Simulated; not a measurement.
FeSi in space group P2_13 (No. 198; Fe on 4a, Si on 4a) under volume change, PBEsol in a plane-wave PAW code, atoms relaxed in a fixed cubic cell at each volume.

```json
[
 {"V (Å³/atom)": "9.712", "E − E(relaxed) (meV/atom)": "77.0", "P (GPa)": "28.06", "gap on the k-mesh (eV)": "0.15"},
 {"V (Å³/atom)": "10.032", "E − E(relaxed) (meV/atom)": "[?]", "P (GPa)": "[?]", "gap on the k-mesh (eV)": "[?]"},
 {"V (Å³/atom)": "10.352", "E − E(relaxed) (meV/atom)": "7.6", "P (GPa)": "7.83", "gap on the k-mesh (eV)": "0.16"},
 {"V (Å³/atom)": "10.672", "E − E(relaxed) (meV/atom)": "0.0", "P (GPa)": "0.00", "gap on the k-mesh (eV)": "0.16"},
 {"V (Å³/atom)": "10.992", "E − E(relaxed) (meV/atom)": "6.8", "P (GPa)": "-6.57", "gap on the k-mesh (eV)": "0.17"},
 {"V (Å³/atom)": "11.313", "E − E(relaxed) (meV/atom)": "25.6", "P (GPa)": "-12.08", "gap on the k-mesh (eV)": "0.17"},
 {"V (Å³/atom)": "11.633", "E − E(relaxed) (meV/atom)": "[?]", "P (GPa)": "[?]", "gap on the k-mesh (eV)": "[?]"}
]
```

Q: What belongs in the gaps?

A: 
- 11.633, E − E(relaxed) (meV/atom): 54.5
- 11.633, P (GPa): -16.65
- 11.633, gap on the k-mesh (eV): 0.17
- 10.032, E − E(relaxed) (meV/atom): 32.2
- 10.032, P (GPa): 17.09
- 10.032, gap on the k-mesh (eV): 0.16

Q: What does a third-order Birch–Murnaghan fit give for V₀, B₀ and B′?

A: V₀ = 10.67 Å³/atom, B₀ = 238 GPa, B′ = 4.8.

The cell was relaxed with PBEsol under the symmetry of its start. The workflow began spin-polarised and lost its moments; the runs at changed volume started without moments, so magnetic order on expansion was not tested.

Potentials: the later of the program's two PAW sets.
